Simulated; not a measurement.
GeAs:
```
CELL_PARAMETERS angstrom
      7.49465     1.90017     0.00000
     -7.49465     1.90017     0.00000
     -1.39734     0.00000     9.17705
ATOMIC_POSITIONS crystal
  Ge 0.62552 0.37448 0.92690
  Ge 0.37448 0.62552 0.07310
  Ge 0.74849 0.25151 0.78373
  Ge 0.25151 0.74849 0.21627
  Ge 0.06940 0.93060 0.58830
  Ge 0.93060 0.06940 0.41170
  As 0.02880 0.97120 0.83689
  As 0.97120 0.02880 0.16311
  As 0.35294 0.64706 0.80625
  As 0.64706 0.35294 0.19375
  As 0.66445 0.33555 0.53723
  As 0.33555 0.66445 0.46277
```

Relaxed with LDA. Special points in fractions of this cell's reciprocal vectors: Γ (0.000, 0.000, 0.000); C (0.266, 0.266, 0.000); C2 (-0.266, 0.734, 0.000); Y2 (-0.500, 0.500, 0.000); M2 (-0.500, 0.500, 0.500); D (-0.262, 0.738, 0.500); D2 (0.262, 0.262, 0.500); A (0.000, 0.000, 0.500); L2 (0.000, 0.500, 0.500); V2 (0.000, 0.500, 0.000).

Problem. List the band energies nearest the valence-band maximum at these points for LDA (plane waves, PAW).

Solution. In eV from the valence-band maximum; about four levels below and three above (degenerate sets whole), none deeper than 8.9 eV; points with the same levels are listed once.

| k | below | above |
|---|---|---|
| Γ | -1.70 -1.60 -1.39 -1.09 | 0.71 1.27 1.74 |
| C | -2.62 -2.56 -2.25 -1.99 | 1.17 1.37 1.69 |
| Y2 | -1.25 -0.98 -0.49 -0.18 | 0.35 0.68 1.07 |
| M2 | -1.29 -0.95 -0.42 -0.09 | 0.09 0.65 0.66 |
| D | -2.35 -2.06 -1.21 -0.90 | 0.46 1.09 1.24 |
| A | -1.41 -1.34 -1.08 -1.05 | 0.69 0.88 0.96 |
| L2 | -2.30 -1.70 -1.05 -1.04 | 0.32 0.65 0.65 |
| V2 | -2.60 -2.36 -2.21 -1.85 | 0.58 1.27 1.39 |

Space group C2/m. The starting structure was built by putting Ge and As on the sites of the GeP structure type, not taken from a measured GeAs structure. Whether it is the stable phase at ambient conditions was not checked. The LDA relaxation kept the symmetry of its start; its stability against distortions is not shown here. The volume moved by -23 % from the start of the relaxation. A crystal of weakly bound layers computed without a dispersion correction: the cell and the soft elastic constants depend strongly on that. Spin–orbit coupling is left out wherever it is not named.

Potentials: the earlier of the program's two PAW sets. The files were generated under PBE; for other functionals the program regenerates the frozen cores, and for LDA and PBEsol the local potential too.
